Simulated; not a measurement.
Two states of FeP

```
Fe P
1.0
     2.47752    2.47752    0.00000
    -2.47752    2.47752    0.00000
     0.00000    0.00000    4.95504
Fe P
2 2
Cartesian
  0.0000 0.0000 0.0000
  0.0000 2.4775 2.4775
  0.0000 0.0000 2.4775
  0.0000 2.4775 0.0000
```

Method: r2SCAN; PAW, plane waves to 500 eV, 7×7×5 Γ-centred mesh, fermi-dirac occupations (width 0.1 eV), atoms fixed.

State A: Fe1 up, Fe2 up (collinear spin). State B: Fe1 up, Fe2 down (collinear spin).

Task: Compare the two self-consistent states.

Result: State B is lower by 24.9 meV an atom at zero smearing; in free energy at this smearing B lies -22.1 meV an atom from A.

```csv
state,free energy (meV/atom),largest moment in a small sphere (μB),net moment (μB/cell),gap on mesh (eV),pressure (GPa),largest force (eV/Å)
A,22.1,3.04,6.22,metal,-7.9,0.00
B,0.0,3.01,0.00,metal,-8.7,0.00
```

Origin: a known structure type with other elements, at an estimated volume, so it need not be a known compound.

Timing: of two timed runs behind this (inputs of 4 atoms), the shorter needed 4.9 min of wall time and the longer 5.4 min, on one thread (processor not recorded). The program was a development build.
